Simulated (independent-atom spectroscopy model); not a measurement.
Calculated: angle-resolved photoelectron peak ratio of a uniform film on a substrate, with effective attenuation lengths from TPP-2M inelastic mean free paths (nominal band gaps) corrected for elastic scattering by the single-scattering albedo, Dirac-Hartree-Slater cross sections, magic-angle geometry in the dipole approximation. Angles are from the surface normal. Film Hf (13.31 g/cm³) on Si (2.33 g/cm³), photon energy 1486.7 eV, peaks Hf 4d5/2 (film) and Si 2s (substrate).

Attenuation lengths: 1.81 nm for the film peak in the film, 1.88 nm for the substrate peak in the film and 2.75 nm in the substrate.

Q: The model is R = R∞·[1 − exp(−d/(L_f cos θ))]/exp(−d/(L_s cos θ)), with L_f and L_s the lengths of the film and substrate peaks in the film, and R∞ = 5.464 the ratio of the two bulk signals. How thick is the film?

```
emission angle (°)  film/substrate ratio
                 0                  5.61
                10                  5.73
                20                  6.12
                30                  6.87
                40                  8.23
                45                  9.30
                50                  10.8
                55                  13.1
```

A: d = 1.3 nm. At normal emission 1 − exp(−d/L_f) = 0.513 and exp(−d/L_s) = 0.500, which gives R ≈ 5.61.
